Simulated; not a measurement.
## Computed properties of PrClO

PrClO:
```yaml
crystal:
  lattice:
    - [4.04605, 0.00000, 0.00000]
    - [0.00000, 4.04605, 0.00000]
    - [0.00000, 0.00000, 6.84348]
  atoms:
    - { symbol: Pr, position: [0.00000, 0.50000, 0.17243], spin: 2.0 }
    - { symbol: Pr, position: [0.50000, 0.00000, 0.82757], spin: 2.0 }
    - { symbol: O, position: [0.00000, 0.00000, 0.00000], spin: -0.1 }
    - { symbol: O, position: [0.50000, 0.50000, 0.00000], spin: -0.1 }
    - { symbol: Cl, position: [0.00000, 0.50000, 0.63306] }
    - { symbol: Cl, position: [0.50000, 0.00000, 0.36694] }
```

Space group P4/nmm (No. 129); conventional cell a = b = 4.0461 Å, c = 6.8435 Å, α = β = γ = 90.00°.

Method: plane-wave PAW r²SCAN. Structure relaxed to zero pressure with the same functional. Other levels are named where they apply.

### Cell and energy

```json
{
 "volume_per_atom": "18.67 Å³",
 "density": "5.70 g/cm³"
}
```

### Electronic structure

```json
{
 "band_gap": "0.78 eV (smallest direct gap 0.79 eV)",
 "valence_band_maximum": "at Z",
 "conduction_band_minimum": "at Γ",
 "electron_effective_mass": "3.0, 3.0, 24 mₑ (principal values)",
 "Weight of the conduction-edge state by species (Voronoi cells)": "Pr 92 %, Cl 6 %, O 3 %",
 "Weight of the valence-edge state by species (Voronoi cells)": "Pr 91 %, O 8 %"
}
```

### Magnetism

```json
{
  "magnetic_order": "ferromagnetic",
  "net_moment": "0.67 μB per atom"
}
```

The workflow started from an entry of the Crystallography Open Database (COD). Its standing as an ambient phase is unchecked. The cell was relaxed with r²SCAN under the symmetry of its start; whether a distortion lowers the energy is not shown. Magnetic state: ferromagnetic, the only order run, not a proven ground state. The 4f shell is in the valence, and the state reached may lie above the lowest one. Other orbital occupations within this spin state were not tried. No Hubbard U is applied. Point labels and valley counts follow the cell and symmetry of the run, lower than the named group. Spin–orbit coupling is left out wherever it is not named.

Potentials: the later of the program's two PAW sets.
